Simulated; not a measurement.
Relaxed-ion elastic tensor of Gd (simple cubic, space group No. 221) in GPa (Voigt order), PBE in a plane-wave PAW code; density 7.49 g/cm³, 34.86 Å³ per atom.

```csv
,1,2,3,4,5,6
1,69.0,3.6,3.6,0.0,0.0,0.0
2,3.6,69.0,3.6,0.0,0.0,0.0
3,3.6,3.6,69.0,0.0,0.0,0.0
4,0.0,0.0,0.0,-18.7,0.0,0.0
5,0.0,0.0,0.0,0.0,-18.7,0.0
6,0.0,0.0,0.0,0.0,0.0,-18.7
```

**Question.** Is the crystal mechanically stable?

**Answer.** No: the smallest eigenvalue of C is -18.7 GPa.

Space group Pm-3m (simple cubic). The cell is a constructed one: a structure type filled with these elements; neither database checked (COD, Materials Project) lists it. It is not the phase usual at ambient conditions (space group No. 194). Symmetry was held in the PBE relaxation. At this level the phase is mechanically unstable. Magnetic state: ferromagnetic, chosen from 3 collinear starts compared on coarse meshes (ties went to the first, and starts can fall back to one state), not a proven ground state. The 4f shell is in the valence, and the state reached may lie above the lowest one. No Hubbard U is applied. As this level gives no gap, shear constants depend on the k-mesh and smearing (Fermi–Dirac, 0.1 eV here). Scalar-relativistic: spin–orbit coupling is off unless named, which matters more the heavier the elements.

Potentials: the later of the program's two PAW sets.
